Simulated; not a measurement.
A: hypothetical Ni (simple cubic), a = b = c = 2.2891 Å, α = β = γ = 90.00°
B: CeO2 (fluorite), a = b = c = 5.3981 Å, α = β = γ = 90.00°
C: hypothetical PbTe (zinc blende), a = 7.206 Å, b = 7.206 Å, c = 7.206 Å, α = 90.00°, β = 90.00°, γ = 90.00°

Scan: energy over volume and axial ratio (atoms clamped). One method and one kind of scan serve all of them; meshes and ranges differ. All were relaxed with their symmetry unable to fall. CeO2 is run without spin polarisation. Ni was placed on the given prototype; in this space group it isn't among the measured cells at hand, so it is a hypothetical phase, unless it forms under other conditions; the measured ambient cells at hand have space group No. 225. PbTe was placed on the zincblende prototype; in this space group it isn't among the measured cells at hand, so it is a hypothetical phase, unless it forms under other conditions; the measured ambient cells at hand have space group No. 225. Relaxed Ni ends ferromagnetic. Spin-orbit coupling is left out. Other magnetic orders were not checked, so this need not be the ground state. (This holds for the magnetic or f-shell members.) The f-shell state is unchecked: a lower one may exist. (This holds for the magnetic or f-shell members.)

### Question
Order them by shear modulus C′ = (C11 − C12)/2 (fitted) (highest first) at the level PBEsol (plane waves to 420 eV, PAW, scalar-relativistic).

### Answer
A (186 GPa), B (125 GPa), C (1 GPa)

(A scan under strain: stresses follow from slopes of the energy per volume, elastic moduli from its curvatures.)
